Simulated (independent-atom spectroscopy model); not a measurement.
X-ray reflectivity of Ir / Si

Model calculation of the specular X-ray reflectivity by Parratt recursion with Névot-Croce roughness and Henke factors; no beam divergence or background; θ is the grazing angle of incidence, not 2θ. Photon energy 8047.8 eV; layers from the top.

```
layer  density (g/cm³)  thickness (nm)  roughness of its top (nm)
   Ir            21.33            5.56                       0.12
   Si             2.33       substrate                       0.79
```

(θ (°), log₁₀ R): (0.100, -0.01), (0.150, -0.02), (0.200, -0.03), (0.250, -0.05), (0.300, -0.07), (0.350, -0.10), (0.400, -0.13), (0.450, -0.18), (0.500, -0.23), (0.550, -0.31), (0.600, -0.42), (0.650, -0.56), (0.700, -0.74), (0.750, -0.96), (0.800, -1.24), (0.850, -1.57), (0.900, -1.96), (0.950, -2.35), (1.000, -2.50), (1.050, -2.40), (1.100, -2.29), (1.150, -2.22), (1.200, -2.21), (1.250, -2.23), (1.300, -2.29), (1.350, -2.38), (1.400, -2.49), (1.450, -2.62), (1.500, -2.77), (1.550, -2.91), (1.600, -3.04), (1.650, -3.13), (1.700, -3.18), (1.750, -3.21), (1.800, -3.22), (1.850, -3.22), (1.900, -3.24), (1.950, -3.26), (2.000, -3.30), (2.050, -3.34), (2.100, -3.40), (2.150, -3.46), (2.200, -3.52), (2.250, -3.58), (2.300, -3.63), (2.350, -3.68), (2.400, -3.73), (2.450, -3.76), (2.500, -3.80), (2.550, -3.83)

The reflectivity stays below one half from 0.55° on. Away from its ends the grid shows 1 minimum deeper than 0.02 in log₁₀ R, and log₁₀ R is -3.8 at 2.55°.
